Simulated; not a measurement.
### Question
Each is relaxed and computed with plane-wave PAW PBEsol. Which is the only metal?
A) SrMoO4, I4_1/a (Sr on 4a, Mo on 4b, O on 16f)
B) SrTiO3, I4/mcm (Sr on 4b, Ti on 4c, O on 8h, O on 4a)
C) SrP2Pd2, I4/mmm (P on 4e, Pd on 4d, Sr on 2a)
D) SrLi2Ta2O7, I4/mmm (Pearson symbol tI24)

### Answer
C, SrP2Pd2, I4/mmm (P on 4e, Pd on 4d, Sr on 2a). SrP2Pd2: metal; SrLi2Ta2O7: gap 2.18 eV (indirect); SrMoO4: gap 3.72 eV (direct); SrTiO3: gap 1.97 eV. Not the usual ambient phase: SrTiO3, I4/mcm (Sr on 4b, Ti on 4c, O on 8h, O on 4a). Standing as an ambient phase not checked: SrP2Pd2, I4/mmm (P on 4e, Pd on 4d, Sr on 2a); SrLi2Ta2O7, I4/mmm (Pearson symbol tI24); SrMoO4, I4_1/a (Sr on 4a, Mo on 4b, O on 16f). Unstable at this level: SrTiO3, I4/mcm (Sr on 4b, Ti on 4c, O on 8h, O on 4a). All cells were relaxed under the symmetry of their starts (and spin orders); stability against distortions was not tested throughout. Rows with no word on spin ran without spin polarisation. Spin–orbit coupling is left out wherever it is not named.

Potentials: the later of the program's two PAW sets.
